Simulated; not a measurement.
Ti₂C: a bulk modulus from differences

It was reached by relaxing an invented guess, and it needn't be the stable form of this composition.

Method: DFT PBE, scalar-relativistic, plane waves, PAW. Settings of the last relaxation (12-atom cell): 420 eV, 6×6×6 k points, Gaussian smearing of 0.10 eV, no spin polarisation.

```
Ti C
1.0
     0.00000    4.31777    4.31777
     4.31777    0.00000    4.31777
     4.31777    4.31777    0.00000
Ti C
8 4
Cartesian
  3.2923 3.2923 3.2923
  5.3433 3.2923 5.3433
  5.3433 5.3433 3.2923
  5.4511 5.4511 7.5022
  5.4511 7.5022 5.4511
  3.2923 5.3433 5.3433
  7.5022 7.5022 7.5022
  7.5022 5.4511 5.4511
  3.2383 5.3972 3.2383
  3.2383 3.2383 5.3972
  5.3972 3.2383 3.2383
  5.3972 5.3972 5.3972
```

The cell was set to several volumes, with shape and atoms relaxed at each where symmetry leaves them free. Pressure is positive in compression, and energies count from the lowest row. No row has a gap on its mesh.

```tsv
row	V (Å³/atom)	P (GPa)	ΔE (meV/atom)
1	11.806	23.21	105.8
2	12.209	16.11	56.3
3	12.611	?	?
4	13.014	4.57	5.6
5	13.416	0.01	0.0
6	13.819	-3.89	5.0
7	14.221	-7.20	19.1
8	14.758	-10.83	49.5
```

Task: Find B = −V·ΔP/ΔV from rows 4 and 6 and from rows 1 and 2, and from the two its slope B′ and its value B0 at zero pressure.

Result: Rows 4 and 6 give −(13.014 + 13.819)/2 × (-3.89 − (4.57))/(13.819 − 13.014) = 141.0 GPa at a mean pressure of 0.34 GPa. Rows 1 and 2 give −(11.806 + 12.209)/2 × (16.11 − (23.21))/(12.209 − 11.806) = 211.5 GPa at a mean pressure of 19.66 GPa. So B′ = (211.5 − 141.0)/(19.66 − (0.34)) = 3.65 and B0 = 141.0 − 3.65 × (0.34) = 139.8 GPa. A third-order Birch–Murnaghan fit to all the energies gives B0 = 140.0 GPa and B′ = 4.2.

Task: Estimate the pressure and energy of row 3.

Result: From row 5, V0 = 13.416 × (1 + (0.01)/139.8) = 13.417 Å³/atom. Murnaghan's form P = (B0/B′)·[(V0/V)^B′ − 1] gives (139.8/3.65) × [(13.417/12.611)^3.65 − 1] = 9.72 GPa; the computed pressure is 9.91 GPa, so the estimate is off by -0.19 GPa. The work of compression from row 4, with the mean of the two pressures, gives ΔE = 5.6 + (9.72 + 4.57)/2 × (13.014 − 12.611)/160.2 × 1000 = 23.6 meV/atom (1 eV/Å³ = 160.2 GPa); the computed value is 23.7 meV/atom.

All volumes keep the k mesh of the relaxed cell. A later test with randomly moved atoms came back to the same energy, though modes that don't fit the test's cell weren't probed.

Wall time of the runs with 12 atoms in the input, where recorded: PBE relaxation (7 runs), 56 to 96 s each; PBE cell relaxation (2 runs), 37 s to 2.6 min each. They ran on one thread of AMD EPYC (Zen 3). Launch command: `dft run input.yaml --threads 1 --pin off --max-ram 2560MiB --backend cpu --events-out ev --progress --plain --runs-dir out`. Each time covers all that its run computed. The hosts were shared, so the times are rough. The program was a development build.
